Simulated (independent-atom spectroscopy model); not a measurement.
Calculated: specular X-ray reflectivity by Parratt recursion with Névot-Croce roughness and Henke factors; no beam divergence or background; θ is the grazing angle of incidence, not 2θ. Photon energy 8047.8 eV (λ = 1.5406 Å).

**Question.** A film of LiF lies on Si (density 2.33 g/cm³, roughness 0.12 nm). What thickness, density and surface roughness give this curve?

(θ (°), log₁₀ R): (0.090, 0.00), (0.130, 0.00), (0.170, -0.01), (0.210, -0.02), (0.250, -1.06), (0.290, -1.34), (0.330, -1.86), (0.370, -2.09), (0.410, -2.16), (0.450, -2.41), (0.490, -2.73), (0.530, -2.83), (0.570, -2.85), (0.610, -3.03), (0.650, -3.30), (0.690, -3.41), (0.730, -3.38), (0.770, -3.49), (0.810, -3.74), (0.850, -3.90), (0.890, -3.85), (0.930, -3.88), (0.970, -4.09), (1.010, -4.32), (1.050, -4.29), (1.090, -4.25), (1.130, -4.40), (1.170, -4.67), (1.210, -4.73), (1.250, -4.63), (1.290, -4.69), (1.330, -4.95), (1.370, -5.15), (1.410, -5.03), (1.450, -4.98), (1.490, -5.18), (1.530, -5.51), (1.570, -5.47), (1.610, -5.32), (1.650, -5.40)

**Answer.** The curve was made with thickness 24.7 nm, density 2.31 g/cm³ and roughness 0.58 nm. In a fit the fringe spacing fixes the thickness, the fringe contrast the density (the film is lighter than the substrate, whose critical angle can dominate), and the decay at high angle the roughness. Three successive clear minima on this grid, from 1.21° to 1.53°, give λ/(2Δsin θ) ≈ 28 nm without a refraction correction.
